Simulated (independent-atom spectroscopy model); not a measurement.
Angle-resolved photoemission from 0.78 nm Be on Al₂O₃

Model calculation of the angle-resolved photoelectron peak ratio of a uniform film on a substrate, with effective attenuation lengths from TPP-2M inelastic mean free paths (nominal band gaps) corrected for elastic scattering by the single-scattering albedo, Dirac-Hartree-Slater cross sections, magic-angle geometry in the dipole approximation. Angles are from the surface normal. Film Be (1.82 g/cm³) on Al₂O₃ (3.95 g/cm³), photon energy 9251.7 eV, peaks Be 1s (film) and Al 1s (substrate).

Attenuation lengths: 15.3 nm for the film peak in the film, 13.2 nm for the substrate peak in the film and 12.7 nm in the substrate.

The ratio is R = R∞·[1 − exp(−d/(L_f cos θ))]/exp(−d/(L_s cos θ)), with L_f and L_s the first two lengths and R∞ = 0.01828 the ratio of the bulk signals, which holds the third.

| emission angle (°) | film/substrate ratio |
| --- | --- |
| 0 | 0.000966 |
| 10 | 0.000981 |
| 20 | 0.00103 |
| 30 | 0.00112 |
| 40 | 0.00127 |
| 45 | 0.00138 |
| 50 | 0.00153 |
| 55 | 0.00173 |
